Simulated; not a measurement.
MgSiN2 (Pna2_1), relaxed with PBEsol (plane waves, PAW): a = 5.2760 Å, b = 6.4717 Å, c = 4.9939 Å, α = 90.00°, β = 90.00°, γ = 90.00°.

| Quantity | Result |
|---|---|
| gap (eV) | 4.04 |
| ΔH_f (eV/atom) | -1.27 |
| B₀ by P(V) fit (GPa) | 177 |
| K_Hill (GPa) | 178 |
| G_Hill (GPa) | 104 |
| ε∞ | 4.42 |
| ε0 | 8.82 |
| highest Γ mode, no LO–TO term (cm⁻¹) | 946 |
| electron conductivity mass (mₑ) | 0.35 |
| Θ_D (K) | 865 |

Problem. The same phase is relaxed and computed with LDA in the same code. What are the cell and these values now?

Solution. a = 5.2357 Å, b = 6.4093 Å, c = 4.9508 Å, α = 90.00°, β = 90.00°, γ = 90.00°.

gap (eV): 4.33
ΔH_f (eV/atom): -1.46
B₀ by P(V) fit (GPa): 187
K_Hill (GPa): 188
G_Hill (GPa): 108
ε∞: 4.35
ε0: 8.58
highest Γ mode, no LO–TO term (cm⁻¹): 963
electron conductivity mass (mₑ): 0.38
Θ_D (K): 880

All cells were relaxed under the symmetry of their starts (and spin orders); stability against distortions was not tested throughout.

Potentials: the later of the program's two PAW sets.

The program is a plane-wave DFT code.

Formation energies count from the lowest solids of the elements computed at the same level, not from gases.
